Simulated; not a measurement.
**From formation energies to a reaction energy: PbF6**

Method: DFT PBE, scalar-relativistic, plane waves, PAW. All cells share a 420 eV cutoff and Γ-centred k meshes spaced at most about 0.3 Å⁻¹ (about 0.25 or finer for metals, 2π included). No spin polarisation.

The zero of energy is the elements' standard structures at the same level (F₂ as a molecule); no fitted shifts are applied.

Temperature and zero-point effects are left out. Weakly bound directions are ill-defined at this level, which has no dispersion term (PbF4 I4/mmm). Spin–orbit coupling, which can matter for Pb, is left out.

A trial structure of PbF6 (reached from: random cell; relaxed: space group Im-3m (No. 229), a = 6.261 Å) has a formation energy of -0.979 eV/atom. At its composition the lowest mixture among the elements and 3 reference phases computed alike (others may be missing) consists of these:

```
        phase   source  ΔE_f (eV/atom)
     F2 (gas)  element           0.000
PbF4 (I4/mmm)      COD          -1.829
```

Problem. Write the balanced decomposition and find its energy per atom, per formula unit and per mole of formula units.

Solution. Balancing Pb and F gives PbF6 → F2 + PbF4. The left side holds 7 atoms, and the products take 2/7 (F2) and 5/7 (PbF4) of them. The mixture therefore lies at 2/7 × (0.000) + 5/7 × (-1.829) = -1.306 eV/atom. The reaction energy is -1.306 − (-0.979) = -0.327 eV/atom. Times 7 atoms that is -2.289 eV per PbF6, and times 96.485 it is -221 kJ per mole of PbF6. Decomposition is downhill, so the trial structure is unstable against this mixture. Entropy of the gas would favour the products further at finite temperature.
